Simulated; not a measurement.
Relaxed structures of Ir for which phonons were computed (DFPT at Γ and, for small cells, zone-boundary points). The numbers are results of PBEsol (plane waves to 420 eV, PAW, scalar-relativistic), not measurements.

| structure | E − E(Fm-3m, cF4, fcc (Cu type)) (eV/atom) | V (Å³/atom) |
|---|---|---|
| P6₃/mmc, hP4, AFLOW prototype A_hP4_194_ac (A3', as in La) | 0.04 | 14.08 |
| Fm-3m, cF4, fcc (Cu type) | 0.00 | 14.05 |
| Im-3m, cI2, bcc (W type) | 0.69 | 14.56 |
| I4₁/amd, tI4, AFLOW prototype A_tI4_141_a (A5, as in Sn) | 0.75 | 15.68 |

Which of them are dynamically unstable at the sampled points?


- P6₃/mmc, hP4, AFLOW prototype A_hP4_194_ac (A3', as in La): nothing beyond 15i cm⁻¹
- Fm-3m, cF4, fcc (Cu type): nothing beyond 15i cm⁻¹
- Im-3m, cI2, bcc (W type): unstable, lowest mode about 160i cm⁻¹
- I4₁/amd, tI4, AFLOW prototype A_tI4_141_a (A5, as in Sn): weakly unstable, lowest mode about 55i cm⁻¹

Probably no minimum, since a slightly shaken restart fell lower: I4₁/amd, tI4, AFLOW prototype A_tI4_141_a (A5, as in Sn) (by 0.75 eV/atom, to Fm-3m). Each run could gain symmetry but not lose that of its start, so entries can be saddle points. From databases, or of a type measured for this composition: Fm-3m, cF4, fcc (Cu type); the others are generated cells (placed on structure types, drawn at random, substituted or restacked) that were not matched to a known phase here. Energies are at zero temperature and pressure, without zero-point motion. All runs were without spin polarisation, which suits fcc iridium, a non-magnetic metal.
